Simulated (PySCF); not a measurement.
## C5H9F (SMILES CC1(F)CCC1): values from several kinds of calculation

```
quantity                         value                   level  conditions
--------------------------  ----------  ----------------------  ----------
dipole moment                   1.63 D    PBE/def2-TZVP, PySCF         [1]
dipole moment                   1.78 D  ωB97X/def2-TZVP, PySCF         [1]
highest occupied level        -7.03 eV    PBE/def2-TZVP, PySCF         [1]
highest occupied level       -10.93 eV  ωB97X/def2-TZVP, PySCF         [1]
mean static polarisability  60.4 bohr³    PBE/def2-TZVP, PySCF         [1]
mean static polarisability  57.7 bohr³  ωB97X/def2-TZVP, PySCF         [1]
orbital gap                    7.39 eV    PBE/def2-TZVP, PySCF         [1]
orbital gap                   14.05 eV  ωB97X/def2-TZVP, PySCF         [1]
```

[1] gas phase, geometry PBE0-D3(BJ)/def2-SVP.

Each value carries the errors of the level beside it; levels differ from row to row.
